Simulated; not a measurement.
The end point of a relaxation of Te2Mo. Computed with r2SCAN (plane waves to 500 eV, PAW, scalar-relativistic).

```cif
data_Mo4Te8
_chemical_formula_sum 'Mo4 Te8'
_space_group_name_H-M_alt 'P 1'
_space_group_IT_number 1
_cell_length_a 5.85614
_cell_length_b 5.85614
_cell_length_c 11.49914
_cell_angle_alpha 90.000
_cell_angle_beta 90.000
_cell_angle_gamma 120.000
loop_
_space_group_symop_operation_xyz
  'x, y, z'
loop_
_atom_site_label
_atom_site_type_symbol
_atom_site_fract_x
_atom_site_fract_y
_atom_site_fract_z
_atom_site_occupancy
Mo1 Mo 0.33333 0.66667 0.93394 1
Mo2 Mo 0.66667 0.33333 0.43394 1
Mo3 Mo 0.66667 0.33333 0.06606 1
Mo4 Mo 0.33333 0.66667 0.56606 1
Te1 Te 0.00000 0.00000 0.00000 1
Te2 Te 0.00000 0.00000 0.50000 1
Te3 Te 0.83193 0.16807 0.25000 1
Te4 Te 0.66385 0.83193 0.75000 1
Te5 Te 0.83193 0.66385 0.25000 1
Te6 Te 0.16807 0.83193 0.75000 1
Te7 Te 0.33615 0.16807 0.25000 1
Te8 Te 0.16807 0.33615 0.75000 1
```

### Question
Find the space group and the Wyckoff positions (tolerance 0.01 Å).

### Answer
Space group P6₃/mmc (No. 194); a = b = 5.8561 Å, c = 11.4991 Å, α = β = 90.00°, γ = 120.00°

```json
[
 {"atom": "Mo", "site": "4f", "symmetry": "3m.", "x": "0.6667", "y": "0.3333", "z": "0.0661"},
 {"atom": "Te", "site": "2a", "symmetry": "-3m.", "x": "0.0000", "y": "0.0000", "z": "0.0000"},
 {"atom": "Te", "site": "6h", "symmetry": "mm2", "x": "0.3361", "y": "0.1681", "z": "0.2500"}
]
```

### Question
Give the shortest distances between elements (the closest pairs, up to four, under 3.6 Å).

### Answer
Mo–Te 2.70 Å; Te–Te 2.90 Å.

```json
{
  "volume_per_atom": "28.46 Å³",
  "band_gap": "zero (metallic)",
  "Density of states at the Fermi level": "about 0.70 states/eV/atom (0.05 eV Fermi–Dirac broadening, 8×8×4 k-mesh)"
}
```

The relaxed cell holds short Te–Te contacts (2.90 Å), which link the 6h Te atoms into nets, not isolated pairs. The run was made without spin polarisation, so magnetic states were not tried.

The run could not lose the symmetry of its start.

The first start was generated by placing the elements on the sites of the C14 Laves type (MgZn2), so this is a hypothetical structure. The real 2H phase of MoTe2 has the same space group, P6₃/mmc (No. 194), but is a different, layered structure with Mo between two sheets of Te.
